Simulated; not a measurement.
**How far is this Ta3TiSi8 from the hull?**

Theory: DFT PBE, scalar-relativistic, plane waves, PAW. Settings: cutoff 420 eV, Γ-centred meshes spaced at most about 0.3 Å⁻¹, and about 0.25 Å⁻¹ or finer for metals (2π included), Gaussian smearing. No spin polarisation.

Formation energies are uncorrected and refer to the elements' standard structures at the same level.

All energies are static (0 K, no zero-point motion). These runs have no spin–orbit coupling, which can matter for Ta.

The competitors are the elements and 12 reference phases of this chemical system (from databases or known types, among them Ta2Si, Ta3Si, Ta5Si3, TaSi2, TaTi, TaTi3, Ti3Si, Ti5Si), relaxed at the same level; other known phases may be missing.

The candidate was reached from: Ti/Ta ordered on a cell of TiSi2.

```yaml
crystal:
  lattice:
    - [7.17050, 0.00000, 0.00000]
    - [0.00000, 1.78045, 7.02039]
    - [0.00000, -1.78045, 7.02039]
  atoms:
    - { symbol: Ti, position: [0.00000, 0.10693, 0.10693] }
    - { symbol: Ta, position: [0.25020, 0.89101, 0.89101] }
    - { symbol: Ta, position: [0.74980, 0.89101, 0.89101] }
    - { symbol: Ta, position: [0.50000, 0.10837, 0.10837] }
    - { symbol: Si, position: [0.24720, 0.56067, 0.56067] }
    - { symbol: Si, position: [0.75280, 0.56067, 0.56067] }
    - { symbol: Si, position: [0.00000, 0.44454, 0.44454] }
    - { symbol: Si, position: [0.50000, 0.44348, 0.44348] }
    - { symbol: Si, position: [0.24724, 0.24816, 0.24816] }
    - { symbol: Si, position: [0.75276, 0.24816, 0.24816] }
    - { symbol: Si, position: [0.00000, 0.74668, 0.74668] }
    - { symbol: Si, position: [0.50000, 0.75031, 0.75031] }
```

The lowest competing mixture at this composition:

```json
{"phase": "TaSi2", "space group": "P6_422 (No. 181)", "source": "COD", "share of atoms": "0.7500", "ΔE_f (eV/atom)": "-0.479"}
{"phase": "TiSi2", "space group": "Cmcm (No. 63)", "source": "Materials Project", "share of atoms": "0.2500", "ΔE_f (eV/atom)": "-0.566"}
```

Problem. What are the hull's energy here, the candidate's formation energy and its margin?

Solution. The hull lies at -0.501 eV/atom, the weighted sum of the last column. The candidate has -0.344 eV/atom, which is 157 meV/atom above it (156 meV/atom from unrounded values). The candidate matches no cell in the subsets of the Crystallography Open Database and the Materials Project at hand. It is metastable at best. Whether it is a true minimum wasn't tested by phonons. 
